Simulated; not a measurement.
## Ba-137 nuclear quadrupole resonance in Ba2SiTe4

Cell: a computed structure from the Materials Project (it need not be an observed phase), taken as it stands.

Space group P2_1/m (No. 11); a = 7.6100, b = 7.7045, c = 9.7189 Å, β = 108.64°.

```
site  Wyckoff  site symmetry       x       y       z
 Ba1       2e              m  0.2762  0.2500  0.0741
 Ba3       2e              m  0.2200  0.2500  0.5506
  Si       2e              m  0.7905  0.2500  0.7075
 Te7       4f              1  0.0057  0.9952  0.7687
 Te9       2e              m  0.3738  0.7500  0.5620
Te11       2e              m  0.4060  0.7500  0.1271
```

One atom of each set is listed.

Level of theory: DFT, PBE, plane waves and PAW, scalar-relativistic, 420 eV cutoff, Γ-centred 4×4×3 k-points, Fermi–Dirac smearing 0.02 eV.

Ba-137: I = 3/2, Q = 236.0 mb (year-2017 value). Static lattice, zero field.

Sites with a gradient: Ba1 (2 atoms; 6 Te at 3.55–3.68 Å; also 2 Te at 3.97 Å); Ba3 (2 atoms; 6 Te at 3.49–3.64 Å; also 2 Te at 4.02 Å).

(1) The simulated spectrum has lines at 10.1, 14.1 MHz. Sort them into the sets that belong together, and say which site each set most likely comes from.

Answers

(1) For I = 3/2 there is one line, ν = (|C_Q|/2)(1 + η²/3)^½. Ba1: 10.1 MHz (|C_Q| = 20.2 MHz, η = 0.20). Ba3: 14.1 MHz (|C_Q| = 27.7 MHz, η = 0.30).

The sites follow from the calculation. Like point charges on the first shell alone (each adding as 1/d³) would give the same order.

Without spin–orbit coupling the gradients at and beside Te can be off by some per cent, at some sites by more.

The run took 1.7 min of wall time (1.7 min of CPU time) and 1.2 GiB at its peak, on 1 thread of Arm Neoverse V2 (aarch64; 8 cores open to the job, memory cap 2.5 GiB, no GPU), a shared host with a load of 0.4 a core.
